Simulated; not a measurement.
How far is this MgCdS from the hull?

These are results of DFT PBE, scalar-relativistic, plane waves, PAW, not measurements. All cells share a 420 eV cutoff and Γ-centred k meshes spaced at most about 0.3 Å⁻¹ (about 0.25 or finer for metals, 2π included). No spin polarisation.

The zero of energy is the elements' standard structures at the same level; no fitted shifts are applied.

These are static total energies at zero pressure. The reference form of S is held partly by dispersion forces, which this level lacks.

The competitors are the elements and 16 reference phases of this chemical system (from databases or known types, among them Cd2S, CdS, CdS2, Mg15Cd, Mg2Cd, Mg3Cd, Mg5Cd, Mg7Cd), relaxed at the same level; other known phases may be missing.

The candidate was reached from: MgCuAs type (P4/nmm).

```yaml
crystal:
  lattice:
    - [3.82158, 0.00000, 0.00000]
    - [0.00000, 3.82158, 0.00000]
    - [0.00000, 0.00000, 9.09610]
  atoms:
    - { symbol: Mg, position: [0.00000, 0.50000, 0.62865] }
    - { symbol: Mg, position: [0.50000, 0.00000, 0.37135] }
    - { symbol: Cd, position: [0.50000, 0.50000, 0.00000] }
    - { symbol: Cd, position: [0.00000, 0.00000, 0.00000] }
    - { symbol: S, position: [0.00000, 0.50000, 0.35114] }
    - { symbol: S, position: [0.50000, 0.00000, 0.64886] }
```

Problem. Is it stable, and against what?

Solution. Not stable. Its formation energy is -0.677 eV/atom. The lowest competing mixture at this composition is this:

```
phase      space group         source  share of atoms  ΔE_f (eV/atom)
   Cd                -        element          0.3333         -0.0060
  MgS  Fm-3m (No. 225)  textbook type          0.6667          -1.444
```

The lowest database cell of Cd (-0.0060) lies slightly below the reference, hence the non-zero entry.

The mixture lies at -0.965 eV/atom, and the candidate lies 0.29 eV/atom above it. The candidate matches no cell in the subsets of the Crystallography Open Database and the Materials Project at hand. The margin is far too high for a likely synthesis.
